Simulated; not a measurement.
TaSi₂ and its competing phases

Level of theory: DFT PBE, scalar-relativistic, plane waves, PAW. Settings: cutoff 420 eV, Γ-centred meshes spaced at most about 0.3 Å⁻¹, and about 0.25 Å⁻¹ or finer for metals (2π included), Gaussian smearing. No spin polarisation.

Energies over the elements count from the elements' standard structures at the same level, with no fitted energy shifts.

These are static total energies at zero pressure. These runs have no spin–orbit coupling, which can matter for Ta.

The competitors are the elements and 4 reference phases of this chemical system (from databases or known types: Ta2Si, Ta3Si, Ta5Si3, TaSi2), relaxed at the same level; other known phases may be missing.

The candidate was reached from: a relaxed cell, shaken at random and relaxed again.

```xyz
3
Lattice="2.4434 -1.5563 0.0000 2.4434 1.5563 0.0000 -0.0606 0.0000 6.1415" Properties=species:S:1:pos:R:3 pbc="T T T"
Ta   -0.0303    0.0000    3.0708
Si    3.1817    0.0000    5.1520
Si    1.6445    0.0000    0.9895
```

**Question.** Where does it stand against these competitors?

**Answer.** Not the lowest form: another structure of the same formula lies lower. Its formation energy is -0.023 eV/atom. The lowest competing phase at this composition is this:

```json
{"phase": "TaSi2", "space group": "P6_422 (No. 181)", "source": "COD", "share of atoms": "1.0000", "ΔE_f (eV/atom)": "-0.479"}
```

The candidate lies 0.46 eV/atom above this phase. The candidate matches no cell in the subsets of the Crystallography Open Database and the Materials Project at hand. The margin is far too high for a likely synthesis. It holds Si–Si nets (shortest 2.54 Å).
